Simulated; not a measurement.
## GaAs₃ and its competing phases

Computed with an electronic-structure code, DFT PBE, scalar-relativistic, plane waves, PAW. All cells share a 420 eV cutoff and Γ-centred k meshes spaced at most about 0.3 Å⁻¹ (about 0.25 or finer for metals, 2π included). No spin polarisation.

Formation energies are uncorrected and refer to the elements' standard structures at the same level.

All energies are static (0 K, no zero-point motion). The reference form of As is held partly by dispersion forces, which this level lacks.

The competitors are the elements and 2 reference phases of this chemical system (from databases or known types: Ga3As, GaAs), relaxed at the same level; other known phases may be missing.

The candidate was reached from: TiIr3 type (Pm-3m).

```cif
data_structure
_symmetry_space_group_name_H-M 'Pm-3m'
_symmetry_Int_Tables_number 221
_cell_length_a 4.2757
_cell_length_b 4.2757
_cell_length_c 4.2757
_cell_angle_alpha 90.000
_cell_angle_beta 90.000
_cell_angle_gamma 90.000
_cell_volume 78.17
loop_
_atom_site_label
_atom_site_type_symbol
_atom_site_symmetry_multiplicity
_atom_site_Wyckoff_symbol
_atom_site_fract_x
_atom_site_fract_y
_atom_site_fract_z
_atom_site_occupancy
Ga1 Ga 1 a 0.00000 0.00000 0.00000 1
As1 As 3 c 0.00000 0.50000 0.50000 1
```

**Question.** Into what would it decompose?

**Answer.** Its formation energy is 0.335 eV/atom. The lowest competing mixture at this composition is this:

```
phase      space group   source  share of atoms  ΔE_f (eV/atom)
   As                -  element          0.5000         -0.0010
 GaAs  F-43m (No. 216)      COD          0.5000          -0.352
```

The lowest database cell of As (-0.0010) lies slightly below the reference, hence the non-zero entry.

The mixture lies at -0.176 eV/atom, and the candidate lies 0.51 eV/atom above it. The candidate matches no cell in the subsets of the Crystallography Open Database and the Materials Project at hand. A phase this far over the hull is unlikely to be made. It has the Cu3Au (L1_2) type.
